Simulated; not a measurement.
# Is this Sc3SiF stable against decomposition?

All numbers below come from DFT PBE, scalar-relativistic, plane waves, PAW. Settings: cutoff 420 eV, Γ-centred meshes spaced at most about 0.3 Å⁻¹, and about 0.25 Å⁻¹ or finer for metals (2π included), Gaussian smearing. No spin polarisation.

Formation energies are uncorrected and refer to the elements' standard structures at the same level (F₂ as a molecule).

Temperature and zero-point effects are left out.

The competitors are the elements and 5 reference phases of this chemical system (from databases or known types: Sc5Si3, ScF3, ScSi, ScSi2, SiF4), relaxed at the same level; other known phases may be missing.

The candidate was reached from: TlCoCl3 type (P6_3/mmc).

```
Sc Si F
1.0
     6.28550    0.00000    0.00000
    -3.14275    5.44340    0.00000
     0.00000    0.00000    4.85316
Sc Si F
6 2 2
Direct
  0.81913 0.63826 0.25000
  0.81913 0.18087 0.25000
  0.63826 0.81913 0.75000
  0.18087 0.36174 0.75000
  0.36174 0.18087 0.25000
  0.18087 0.81913 0.75000
  0.33333 0.66667 0.25000
  0.66667 0.33333 0.75000
  0.00000 0.00000 0.50000
  0.00000 0.00000 0.00000
```

Task: Into what would it decompose?

Result: Its formation energy is -1.181 eV/atom. The lowest competing mixture at this composition is this:

```
 phase         space group             source  share of atoms  ΔE_f (eV/atom)
    Sc                   -            element          0.2000           0.000
  ScF3     Pm-3m (No. 221)  Materials Project          0.2667          -3.968
Sc5Si3  P6_3/mcm (No. 193)  Materials Project          0.5333          -0.771
```

The mixture lies at -1.469 eV/atom, and the candidate lies 0.29 eV/atom above it. The candidate matches no cell in the subsets of the Crystallography Open Database and the Materials Project at hand. A phase this far over the hull is unlikely to be made.
